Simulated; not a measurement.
SrPt₃P (space group P4/nmm)

```yaml
crystal:
  lattice:
    - [5.77689, 0.00000, 0.00000]
    - [0.00000, 5.77689, 0.00000]
    - [0.00000, 0.00000, 5.39530]
  atoms:
    - { symbol: Pt, position: [0.50000, 0.00000, 0.14188] }
    - { symbol: Pt, position: [0.00000, 0.50000, 0.85812] }
    - { symbol: Pt, position: [0.75000, 0.75000, 0.50000] }
    - { symbol: Pt, position: [0.75000, 0.25000, 0.50000] }
    - { symbol: Pt, position: [0.25000, 0.25000, 0.50000] }
    - { symbol: Pt, position: [0.25000, 0.75000, 0.50000] }
    - { symbol: Sr, position: [0.50000, 0.50000, 0.00000] }
    - { symbol: Sr, position: [0.00000, 0.00000, 0.00000] }
    - { symbol: P, position: [0.50000, 0.00000, 0.72824] }
    - { symbol: P, position: [0.00000, 0.50000, 0.27176] }
```

The atoms are displaced by Q × the pattern below (from a DFPT mode at Γ, largest move 1; Q in Å), at fixed cell. It is one choice among 2 degenerate patterns.

```
atom       x       y       z
----  ------  ------  ------
Pt1    0.000   0.410   0.000
Pt2    0.000   0.410   0.000
Pt3   -0.029   0.035   0.080
Pt4    0.029   0.035  -0.080
Pt5   -0.029   0.035  -0.080
Pt6    0.029   0.035   0.080
Sr7    0.000  -1.000   0.000
Sr8    0.000  -1.000   0.000
P9     0.000  -0.195   0.000
P10    0.000  -0.195   0.000
```

The numbers are results of PBEsol (plane waves to 420 eV, PAW, scalar-relativistic), not measurements. k mesh 8×8×9 (Γ-centred), Fermi-Dirac smearing 0.05 eV. Energies are smeared free energies. With partly filled bands, energies and forces of such displacements shift with the k mesh and the smearing. Spin-orbit coupling is left out, though Pt is heavy. SrPt3P is run without spin polarisation. The structure is the distorted antiperovskite in which the superconductor SrPt3P is known to crystallise. SrPt3P was relaxed with its symmetry unable to fall. The zero of ΔE is the undisplaced structure. The last digit holds for this mesh only.

```csv
Q (Å),ΔE (meV/cell)
-0.1000,111.5
-0.0833,withheld
-0.0667,49.3
-0.0500,27.7
-0.0333,12.3
-0.0167,3.1
0.0000,0.0
0.0167,3.1
0.0333,12.3
0.0500,27.7
0.0667,49.3
0.0833,withheld
0.1000,111.5
```

Problem. Fit an even polynomial form (powers 2, 4) to the given rows and predict ΔE at Q = -0.0833.

Solution. Least squares on the 11 given rows: ΔE = (11040)·Q² + (10680)·Q⁴, in meV/cell with Q in Å; root-mean-square residual 0.03 meV/cell. At -0.0833 the fit gives 77.1 meV/cell; the calculation gives 77.2 meV/cell, so the interpolation is off by -0.1 (-0.1 %). The quadratic term alone would give 76.6 meV/cell.

(A displaced cell: forces are minus the slopes of the energy, force constants its curvatures, and phonons follow from these.)
